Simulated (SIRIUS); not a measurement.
Worked example: self-consistent single point of LiF (Fm-3m, 8 atoms in the cell; from Materials Project mp-1138, changed as shown) in SIRIUS.

All values come from this method and carry its errors: PBE, GBRV PBE ultrasoft pseudopotentials (plane waves; SIRIUS).

The change in words: lattice scaled by 0.98. Reference geometry (Fm-3m):
```
LiF
1.0
    4.08343     0.00000     0.00000
    0.00000     4.08343     0.00000
    0.00000     0.00000     4.08343
Li F
4 4
Direct
  0.00000   0.00000   0.00000
  0.00000   0.50000   0.50000
  0.50000   0.00000   0.50000
  0.50000   0.50000   0.00000
  0.50000   0.00000   0.00000
  0.50000   0.50000   0.50000
  0.00000   0.00000   0.50000
  0.00000   0.50000   0.00000
```

Reference input (self-consistent single point, DFT, PBE, plane waves, GBRV PBE ultrasoft pseudopotentials): parameters.ngridk = 6 6 6; parameters.xc_functionals = [XC_GGA_X_PBE, XC_GGA_C_PBE]; parameters.gk_cutoff = 6.325 1/bohr; parameters.pw_cutoff = 14.143 1/bohr; parameters.smearing = gaussian; parameters.smearing_width = 0.0001 Ha; potentials = GBRV PBE ultrasoft pseudopotentials; parameters.electronic_structure_method = pseudopotential; parameters.num_bands = 24; parameters.num_mag_dims = 0; parameters.num_dft_iter = 100; parameters.energy_tol = 1e-07 Ha. This run's input differs from it in these lines:

```diff
@@ -32,5 +32,5 @@
     "lattice_vectors": [
-      [7.7165643491, 0.0, 0.0],
-      [0.0, 7.7165643491, 0.0],
-      [0.0, 0.0, 7.7165643491]
+      [7.5622323062, 0.0, 0.0],
+      [0.0, 7.5622323062, 0.0],
+      [0.0, 0.0, 7.5622323062]
     ],
@@ -45,11 +45,11 @@
         [0.0, 0.0, 0.0],
-        [0.0, 2.041715, 2.041715],
-        [2.041715, 0.0, 2.041715],
-        [2.041715, 2.041715, 0.0]
+        [0.0, 2.0008805, 2.0008805],
+        [2.0008805, 0.0, 2.0008805],
+        [2.0008805, 2.0008805, 0.0]
       ],
       "F": [
-        [2.041715, 0.0, 0.0],
-        [2.041715, 2.041715, 2.041715],
-        [0.0, 0.0, 2.041715],
-        [0.0, 2.041715, 0.0]
+        [2.0008805, 0.0, 0.0],
+        [2.0008805, 2.0008805, 2.0008805],
+        [0.0, 0.0, 2.0008805],
+        [0.0, 2.0008805, 0.0]
       ]
```

Log, with long lists cut:

```
[find] density tolerance         : 1e-06
[find] total energy tolerance    : 1e-07
[find] iter_solver_tol (initial) : 0.01
[find] iter_solver_tol (target)  : 1e-13
[find] num_dft_iter              : 100
Charges and magnetic moments
--------------------------------------------------------------------------------
total charge          : 40.000000
[find] | SCF iteration   0 out of 100|
[diagonalize] iterative solver tolerance (occupied, empty): 0.01 0.01
[diagonalize] average number of iterations: 2
[find] Charges and magnetic moments
[find] total charge          : 40.000000
[find] Energy
[find] smearing (-TS)                 :       0.00000000
   [... lines left out ...]

[find] Charges and magnetic moments
[find] total charge          : 40.000000
[find] Energy
[find] smearing (-TS)                 :       0.00000000
[find] Total energy                   :    -126.72930385 (Ha),    -253.45860770 (Ry)
[find] Free energy (E-TS)             :    -126.72930385 (Ha),    -253.45860770 (Ry)
[find] band gap (eV)                  :       9.24134388
[find] Efermi                         :       0.08191688
[find] iteration : 20, RMS (target) : 4.8130e-07 (1.0000e-06) , energy difference (target) : -6.2599e-11 (1.0000e-07)
[find] bands are converged : true
[find] iterative solver converged : false
[find] converged after 21 SCF iterations!
[find] Charges and magnetic moments
[find] total charge          : 40.000000
[find] Energy
[find] smearing (-TS)                 :       0.00000000
[find] Total energy                   :    -126.72930385 (Ha),    -253.45860770 (Ry)
[find] Free energy (E-TS)             :    -126.72930385 (Ha),    -253.45860770 (Ry)
[find] band gap (eV)                  :       9.24134388
[find] Efermi                         :       0.08191688
[ground_state] === stress tensor components [kbar] ===
[ground_state] === stress_total ===
[ground_state]   -31.003273    0.000000   -0.000000
[ground_state]     0.000000  -31.003273    0.000000
[ground_state]    -0.000000    0.000000  -31.003273
[ground_state] ==== total Forces in Ha/bohr =====
[ground_state] atom:    0, force:       0.0000000      0.0000000      0.0000000
   [... zero for the other atoms too ...]
```

The run converged in 21 iterations. SIRIUS prints the stress tensor with tension positive. Against the reference run the free energy rises by 3.9 meV/atom, the pressure goes from -1.27 to 3.10 GPa and the gap on the mesh goes from 8.712 to 9.241 eV.

The structure comes from a collection of computed structures, made at another level of theory; the collection holds predicted forms beside known ones.

Cost on one core: around 15 core-seconds (rough).

The gap that the log prints is read on the run's mesh, which can miss the band edges or a crossing.
